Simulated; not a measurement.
The relaxed structure here is a generated cell of Ti: the first start was made by placing the elements on the sites of a structure type, and the end was not matched to a known phase here, so it may be hypothetical. Known forms of Ti include space group No. 194.

A relaxed structure of Ti. All values below come from r2SCAN (plane waves to 500 eV, PAW, scalar-relativistic).

```cif
data_Ti2
_chemical_formula_sum 'Ti2'
_space_group_name_H-M_alt 'P 1'
_space_group_IT_number 1
_cell_length_a 3.76968
_cell_length_b 3.76968
_cell_length_c 3.76968
_cell_angle_alpha 97.947
_cell_angle_beta 97.947
_cell_angle_gamma 136.343
loop_
_space_group_symop_operation_xyz
  'x, y, z'
loop_
_atom_site_label
_atom_site_type_symbol
_atom_site_fract_x
_atom_site_fract_y
_atom_site_fract_z
_atom_site_occupancy
Ti1 Ti 0.75000 0.25000 0.50000 1
Ti2 Ti 0.00000 0.00000 0.00000 1
```

Determine the symmetry and give the standard cell with its independent sites.

Space group I4₁/amd, origin choice 1 (No. 141); a = b = 4.949 Å, c = 2.803 Å, α = β = γ = 90.00°

```tsv
atom	site	symmetry	x	y	z
Ti	4a	-4m2	0.0000	0.0000	0.0000
```

This is the AFLOW prototype A_tI4_141_a (A5, as in Sn).

Give the shortest distances between elements (the closest pairs, up to four, under 3.6 Å).

Ti–Ti 2.57 Å.

The volume per atom is 17.16 Å³ and the band gap is no gap (metallic). The density of states at the Fermi level comes out as about 1.3 states/eV/atom (0.05 eV Fermi–Dirac broadening, 19×19×19 k-mesh).

The calculation was run without spin polarisation, so magnetic order was not tested.

The run could not lose the symmetry of its start: the end is stationary, and may be a saddle point rather than a minimum.

All atoms sit on sites fixed by symmetry, so only the cell could relax.
